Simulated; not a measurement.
MgTe:
```yaml
crystal:
  lattice:
    - [4.57820, 0.00000, 0.00000]
    - [-2.28910, 3.96483, 0.00000]
    - [0.00000, 0.00000, 7.45796]
  atoms:
    - { symbol: Mg, position: [0.33333, 0.66667, 0.99691] }
    - { symbol: Mg, position: [0.66667, 0.33333, 0.49691] }
    - { symbol: Te, position: [0.33333, 0.66667, 0.37309] }
    - { symbol: Te, position: [0.66667, 0.33333, 0.87309] }
```

Relaxed with r²SCAN. Special points in fractions of this cell's reciprocal vectors: Γ (0.000, 0.000, 0.000); M (0.500, 0.000, 0.000); K (0.333, 0.333, 0.000); A (0.000, 0.000, 0.500); L (0.500, 0.000, 0.500); H (0.333, 0.333, 0.500).

Question: List the band energies nearest the valence-band maximum at these points for DFT-r²SCAN with PAW potentials.

Answer: In eV from the valence-band maximum; about four levels below and three above (degenerate sets whole), none deeper than 8.9 eV; points with the same levels are listed once.

```json
[
 {"k": "Γ", "below": "-0.49 -0.49 0.00 0.00 0.00", "above": "3.16 3.60 5.82 5.82"},
 {"k": "M", "below": "-1.96 -1.23 -0.98 -0.44", "above": "3.65 4.42 4.72"},
 {"k": "K", "below": "-2.37 -1.40 -1.40 -1.37", "above": "3.92 6.35 6.35"},
 {"k": "A", "below": "-0.26 -0.26 -0.26 -0.26", "above": "4.10 4.10 6.07 6.07 6.07 6.07"},
 {"k": "L", "below": "-0.89 -0.89 -0.88 -0.88", "above": "3.72 3.72 4.79 4.79"},
 {"k": "H", "below": "-1.94 -1.94 -0.62 -0.62", "above": "4.46 4.46 5.55 5.55"}
]
```

Space group P6_3mc (wurtzite). The cell was relaxed with r²SCAN under the symmetry of its start. Scalar-relativistic: spin–orbit coupling is off unless named, which matters more the heavier the elements.

Potentials: the earlier of the program's two PAW sets.
